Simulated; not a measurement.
**FeNi: from a starting cell to a relaxed one**

The start is a generated cell, FeNi placed in the AFLOW prototype AB_oP8_57_d_d (as in TlF). The cell and all atomic positions are relaxed at zero pressure with PBEsol (plane waves to 420 eV, PAW, scalar-relativistic). The first steps use a coarse 7×8×8 k-mesh.

Input geometry:
```
CELL_PARAMETERS angstrom
      4.89782     0.00000     0.00000
      0.00000     4.41012     0.00000
      0.00000     0.00000     4.16457
ATOMIC_POSITIONS crystal
  Fe 0.25500 0.50960 0.25000
  Fe 0.25500 0.99040 0.75000
  Fe 0.74500 0.00960 0.25000
  Fe 0.74500 0.49040 0.75000
  Ni 0.85930 0.56280 0.25000
  Ni 0.85930 0.93720 0.75000
  Ni 0.14070 0.06280 0.25000
  Ni 0.14070 0.43720 0.75000
```
Spin-polarised start, with parallel moments on Fe, Ni.

### Question
What pressure does the first self-consistent step give?

### Answer
+50.4 GPa (positive: the cell is compressed).

### Question
Which atoms feel the largest initial force, and how large is it?

### Answer
8.80 eV/Å, on Fe1, Fe2, Fe3, Fe4 (atoms numbered as listed).

### Question
How much energy is released per atom?

### Answer
1.19 eV/atom.

### Question
How does the volume per atom move from start to end?

### Answer
-3.0 %, from 11.24 to 10.91 Å³/atom.

### Question
How do the shortest distances between atoms change?

### Answer
The closest pairs of elements (up to four, under 3.6 Å), start → end: Fe–Ni 1.95 → 2.36 Å; Ni–Ni 2.56 → 2.44 Å; Fe–Fe 2.97 → 2.48 Å.

### Question
Is the relaxed structure metallic? Give its gap.

### Answer
Zero (metallic).

### Question
Write out the relaxed structure.

### Answer

Space group Pbcm (No. 57); a = 5.204 Å, b = 4.128 Å, c = 4.064 Å, α = 90.00°, β = 90.00°, γ = 90.00°

```csv
atom,site,symmetry,x,y,z
Fe,4d,..m,0.6342,0.0325,0.2500
Ni,4d,..m,0.1249,0.0484,0.2500
```

The space group stays Pbcm (No. 57) (the run could not lower it), with 8 atoms in the primitive magnetic cell. Final values are on a 9×11×12 k-mesh of the relaxed cell. Spin state reached: ferromagnetic (net 1.62 μB/atom), from parallel starting moments; other spin orders were not run from this start.

The run could not lose the symmetry of its start: the end is stationary, and may be a saddle point rather than a minimum.

The relaxed structure here is a generated cell of FeNi: the first start was made by placing the elements on the sites of a structure type, and the end was not matched to a known phase here, so it may be hypothetical.
